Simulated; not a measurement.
SrHfN$_{2}$ in space group R-3m (No. 166; Sr on 3a, Hf on 3b, N on 6c) at seven volumes, plane-wave PAW r²SCAN, shape and atoms relaxed at each. One row is withheld.

```json
[
 {"V (Å³/atom)": "12.984", "P (GPa)": "19.27", "gap on the k-mesh (eV)": "0.44"},
 {"V (Å³/atom)": "13.412", "P (GPa)": "11.81", "gap on the k-mesh (eV)": "0.51"},
 {"V (Å³/atom)": "13.840", "P (GPa)": "5.44", "gap on the k-mesh (eV)": "0.58"},
 {"V (Å³/atom)": "14.268", "P (GPa)": "0.00", "gap on the k-mesh (eV)": "0.63"},
 {"V (Å³/atom)": "14.696", "P (GPa)": "-4.65", "gap on the k-mesh (eV)": "0.68"},
 {"V (Å³/atom)": "15.125", "P (GPa)": "-8.61", "gap on the k-mesh (eV)": "0.72"},
 {"V (Å³/atom)": "15.553", "P (GPa)": "?", "gap on the k-mesh (eV)": "?"}
]
```

Fit the shown pressures and predict the withheld one.

Third-order Birch–Murnaghan: P = (3/2)B₀(x^(7/2) − x^(5/2))[1 + (3/4)(B′ − 4)(x − 1)] with x = (V₀/V)^(2/3). Least squares on the six rows gives V₀ = 14.268 Å³/atom, B₀ = 167.2 GPa, B′ = 4.24. At V = 15.553, x = 0.9441 and P = -12.01 GPa. The run itself gave -12.00 GPa.

Do the same for the gap.

A parabola in y = ln(V/V₀) gives E_g = 0.63 + (1.7)y + (-4)y² eV; at y = 0.0862 that is 0.75 eV. The run gave 0.76 eV.

The first step of the workflow began from a Materials Project structure, measured or hypothetical; the Crystallography Open Database copy checked does not list it. Whether it is the stable phase at ambient conditions was not checked. Symmetry was held in the r²SCAN relaxation; whether a distortion lowers the energy is not shown. No spin polarisation was allowed. Scalar-relativistic: spin–orbit coupling is off unless named, which matters more the heavier the elements.

Potentials: the later of the program's two PAW sets.
